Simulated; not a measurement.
A metal film that reacts with Si consumes substrate; on a shallow junction the depth consumed per thickness of contact matters as much as the driving force.

The yardstick is NiSi. 5 nm of metal is deposited and fully reacted. All products have no gap at this level.

Where the numbers come from: volume per atom: r²SCAN, relaxed cell; metal volume, Si volume: r²SCAN, the element in its room-temperature structure; ΔH_f: r²SCAN, 0 K, against the elements in the same set-up, no fitted corrections.

Runs started from generated or typed cells of the structure named: NiSi; CoSi; NiSi2. No claim is made that these are known or stable phases: Zr3Si2 (P4/mbm, tP10); Fe2Si (P-3m1, hP6). Magnetic states: Fe2Si (P-3m1, hP6) ferrimagnetic, as set for this run. Functionals of the SCAN family are commonly reported to give itinerant 3d magnets too large moments and volumes. Run without spin polarisation: Ni3Si, NiSi, CoSi, NiSi2. Spin–orbit coupling is left out unless named. No other phase of the formula is at hand at the same level beside Zr3Si2 (P4/mbm, tP10). ΔH_f counts from the lowest computed solid of each element: Co (double-hcp, P6_3/mmc, ferromagnetic; it came out below the usual hcp, whose volume the table uses), Fe (Im-3m, ferromagnetic), Ni (Fm-3m, ferromagnetic), Si (Fd-3m), Zr (P6_3/mmc).

Model: Si consumed = metal thickness × y × V(Si)/V(metal); product = metal thickness × (1 + y) × V/V(metal); ratio = consumed/product; volume change = product/(metal + consumed) − 1.

```
crystal                 Si atoms per metal atom  V (Å³/atom)  V of the metal (Å³/atom)  V of Si (Å³/atom)  ΔH_f (eV/atom)  Si consumed (nm)  product thickness (nm)  consumed per nm of product  volume change (%)
----------------------  -----------------------  -----------  ------------------------  -----------------  --------------  ----------------  ----------------------  --------------------------  -----------------
Zr3Si2 (P4/mbm, tP10)                     0.667        18.72                     23.51              20.17          −0.936              2.86                    4.32                        0.66                −45
Ni3Si (Cu3Au type)                        0.333        10.39                     10.52              20.17          −0.437              3.19                    6.58                        0.48                −20
NiSi (Pnma), reference                    1.000        11.90                     10.52              20.17          −0.477              9.59                   11.31                        0.85                −22
CoSi (P2₁3)                               1.000        10.52                     10.61              20.17          −0.488              9.51                    9.92                        0.96                −32
NiSi2 (Fm-3m)                             2.000        13.01                     10.52              20.17          −0.351             19.17                   18.55                        1.03                −23
Fe2Si (P-3m1, hP6)                        0.500        10.60                     11.78              20.17          −0.194              4.28                    6.75                        0.63                −27
```

Question: A slip was made in one value of «product thickness (nm)» and carried on. Locate it and redo the row.

Answer: The row of Zr3Si2 (P4/mbm, tP10) shows 4.32. From its own inputs, product thickness: 5 × (1 + 0.667) × 18.72/23.51 = 6.64 nm. Carried on: Si consumed per nm of product: 2.86/6.64 = 0.43; volume change: 100 × (6.64/(5 + 2.86) − 1) = −16 %. The other rows agree with the rules.

With the correction: By Si consumed per nm of product (lowest first): Zr3Si2 (P4/mbm, tP10) (0.43 ± 0.014), Ni3Si (0.48 ± 0.015), Fe2Si (P-3m1, hP6) (0.63 ± 0.020), NiSi (0.85 ± 0.027), CoSi (0.96 ± 0.030), NiSi2 (1.03 ± 0.033). The ± follows from allowances picked for this note (volume per atom 1 %, metal volume 1 %, 3 % for the model), carried to first order and added in quadrature; ≈ joins neighbours closer than their two ± added in quadrature. On this figure 3 of 5 candidates do clearly better than the reference.

Which phase forms first is kinetic; barrier heights, resistivities and agglomeration are not treated. Phases over 50 meV/atom above the lowest one at hand were not drawn (by r²SCAN where it compared them, else by the largest value; a layered or molecular lowest phase counts only with a dispersion term); other phases could lie lower still. The rows are a sample and no shortlist: familiar crystals first, some related and some not, whatever their agreement with measurement; tables with many equal figures were not kept. Limits of the draw: ΔH_f under −0.03 eV/atom; for ΔH_f, runs without a dispersion term and no Mn. As a rule kept out of such tables: 4f compounds, open-shell compounds run without a Hubbard term, cells found unstable in the tests at hand, cells close to a higher symmetry, and runs set to a pressure or over 12 % in volume from the crystal's fullest run.
